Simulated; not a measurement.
## AcC in the zincblende structure

The computed numbers are results of r²SCAN, scalar-relativistic (no spin polarisation) in a plane-wave PAW code at 600 eV, 10×10×10 k-mesh, Gaussian smearing of 0.05 eV; PAW files: the program's generated set soft_2.

```cif
data_structure
_symmetry_space_group_name_H-M 'F-43m'
_symmetry_Int_Tables_number 216
_cell_length_a 6.0243
_cell_length_b 6.0243
_cell_length_c 6.0243
_cell_angle_alpha 90.000
_cell_angle_beta 90.000
_cell_angle_gamma 90.000
_cell_volume 218.63
loop_
_atom_site_label
_atom_site_type_symbol
_atom_site_symmetry_multiplicity
_atom_site_Wyckoff_symbol
_atom_site_fract_x
_atom_site_fract_y
_atom_site_fract_z
_atom_site_occupancy
Ac1 Ac 4 a 0.00000 0.00000 0.00000 1
C1 C 4 d 0.25000 0.25000 0.75000 1
```

The start was a prototype's sites filled with these elements, not a measured cell.

The cell above was scaled in volume, its shape and atoms being fixed by the lattice's symmetry. Energies are counted from the cell above.

```csv
V (Å³/atom),ΔE (meV/atom),P (GPa)
26.24,8.9,2.7
26.78,2.1,1.3
27.33,0.0,0.0
27.88,2.0,-1.2
28.42,7.8,-2.2
29.24,22.9,-3.6
```

What do the points give for the equilibrium volume, the bulk modulus and its pressure derivative (third-order Birch–Murnaghan)?

V0 = 27.33 Å³/atom, B0 = 61 GPa, B0′ = 3.6.

B0·V0 = 60.9 GPa × 27.33 Å³ = 10.39 eV/atom sets the scale: near the minimum ΔE ≈ ½ B0 V0 x², with x = V/V0 − 1, and a pressure of 0.6 GPa squeezes the volume by about 1 %. At the ends of the curve: x = −4.0 % predicts 8.3 meV/atom and the run gives 8.9; x = +7.0 % predicts 25.4 meV/atom and the run gives 22.9. The lopsidedness is anharmonic: atoms resist being pushed together more than being pulled apart.

Spin–orbit coupling, which matters for such heavy elements, is left out. The cell is a metal with an odd number of electrons, and spin polarisation wasn't tried.

Run times: 6 of the runs behind this (r2SCAN single point; inputs of 2 atoms) took 5.4 to 27 s of wall time each (median 5.8 s), on 2 threads of Intel Xeon Platinum 8375C (Ice Lake). Launch command: `dft run input.yaml --threads 2 --pin off --max-ram 3072MiB --backend cpu --events-out ev --progress --plain --runs-dir out`. The hosts were shared with other jobs. The program was a development build.
